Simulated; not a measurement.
A short materials screen. An acoustic mirror alternates quarter-wave layers of high and low impedance; the larger the ratio, the fewer layers.

The yardstick is bcc W. Each row is paired with the reference. Frequency 5 GHz, 2 pairs, polycrystalline averages.

Levels of theory: density: r²SCAN, relaxed cell; longitudinal speed: r²SCAN, elastic tensor, Hill average.

Runs started from generated or typed cells of the structure named: TiO2; ZnS; ZnSe; bcc W; Mg3Sb2. No claim is made that these are known or stable phases: Cd2TeS (P3m1, hP4). Spin–orbit coupling is left out unless named.

```tsv
crystal	density (g/cm³)	v_l (km/s)
Cd2TeS (P3m1, hP4)	5.30	3.56
TiO2 (Pbca)	4.12	9.03
ZnS (wurtzite)	4.13	5.51
ZnSe (zinc blende)	5.27	4.47
bcc W, reference	19.20	5.28
Mg3Sb2 (P-3m1)	4.01	4.22
```

Working rules: Z = ρ v_l; layer = v_l/4f; ratio = larger Z over smaller Z; isolation ≈ 20 × 2 × log₁₀(ratio), up to a constant set by the substrate.

### Question
From the table, find impedance, quarter wave, impedance ratio and isolation for ZnS.

### Answer

- Z = 4.13 × 5.51 = 22.76 MRayl
- quarter wave: 5.51 km/s/(4 × 5 GHz) = 276 nm
- impedance ratio: larger of 22.76/101.38 and its inverse = 4.454
- isolation: 20 × 2 × log₁₀(4.454) = 26 dB

### Question
Put the candidates in order of impedance ratio, highest first.

### Answer
The same steps for every row:

```csv
crystal,impedance (MRayl),quarter wave (nm),impedance ratio,isolation (dB)
"Cd2TeS (P3m1, hP4)",18.87,178,5.373,29
TiO2 (Pbca),37.20,452,2.725,17
ZnS (wurtzite),22.76,276,4.454,26
ZnSe (zinc blende),23.56,224,4.303,25
"bcc W, reference",101.38,264,1.000,0
Mg3Sb2 (P-3m1),16.92,211,5.992,31
```

By impedance ratio (highest first): Mg3Sb2 (5.992 ± 0.19), Cd2TeS (P3m1, hP4) (5.373 ± 0.17), ZnS (4.454 ± 0.14) ≈ ZnSe (4.303 ± 0.14), TiO2 (2.725 ± 0.086). The ± follows from allowances picked for this note (density 1 %, longitudinal speed 3 %), carried to first order and added in quadrature, each row's own inputs moving alone; ≈ joins neighbours closer than their two ± added in quadrature.

Sputtered films are textured or amorphous and softer than these crystals; shear waves need a mirror of their own. Where several phases of a formula are at hand, those over 0.1 eV/atom above the lowest were not drawn (by r²SCAN where it compared them, else by the largest value; a layered or molecular lowest phase counts only with a dispersion term); other phases could lie lower still. Rows are a sample by related chemistry or structure, familiar materials first, kept where one row at least reaches a ratio of 2.5. Limits of the draw: impedance over 8 MRayl; for moduli and speeds, an anisotropy index under 2.5, no layered crystals; no unfamiliar magnets, and cubic perovskites only if shown or known to be stable. As a rule kept out of such tables: 4f compounds, open-shell compounds run without a Hubbard term, cells found unstable in the tests at hand, cells close to a higher symmetry, and runs set to a pressure or over 12 % in volume from the crystal's fullest run.
